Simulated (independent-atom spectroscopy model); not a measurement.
**X-ray reflectivity of ZrN / GaN**

Simulated: specular X-ray reflectivity by Parratt recursion with Névot-Croce roughness and Henke factors; no beam divergence or background; θ is the grazing angle of incidence, not 2θ. Photon energy 8047.8 eV; layers from the top.

```
layer  density (g/cm³)  thickness (nm)  roughness of its top (nm)
  ZrN             6.99            1.94                       0.65
  GaN             6.15       substrate                       0.16
```

| θ (°) | log₁₀ R |
| --- | --- |
| 0.1 | -0.01 |
| 0.15 | -0.02 |
| 0.2 | -0.02 |
| 0.25 | -0.03 |
| 0.3 | -0.06 |
| 0.35 | -0.50 |
| 0.4 | -1.06 |
| 0.45 | -1.40 |
| 0.5 | -1.65 |
| 0.55 | -1.87 |
| 0.6 | -2.06 |
| 0.65 | -2.22 |
| 0.7 | -2.37 |
| 0.75 | -2.52 |
| 0.8 | -2.65 |
| 0.85 | -2.77 |
| 0.9 | -2.89 |
| 0.95 | -3.01 |
| 1 | -3.12 |
| 1.05 | -3.24 |
| 1.1 | -3.35 |
| 1.15 | -3.46 |
| 1.2 | -3.57 |
| 1.25 | -3.68 |
| 1.3 | -3.79 |
| 1.35 | -3.90 |
| 1.4 | -4.01 |
| 1.45 | -4.13 |
| 1.5 | -4.25 |
| 1.55 | -4.37 |
| 1.6 | -4.50 |
| 1.65 | -4.63 |
| 1.7 | -4.76 |
| 1.75 | -4.90 |
| 1.8 | -5.05 |
| 1.85 | -5.21 |
| 1.9 | -5.37 |
| 1.95 | -5.55 |
| 2 | -5.75 |
| 2.05 | -5.96 |

The reflectivity stays below one half from 0.35° on. Away from its ends the grid shows no minima deeper than 0.02 in log₁₀ R, and log₁₀ R is -6.0 at 2.05°.
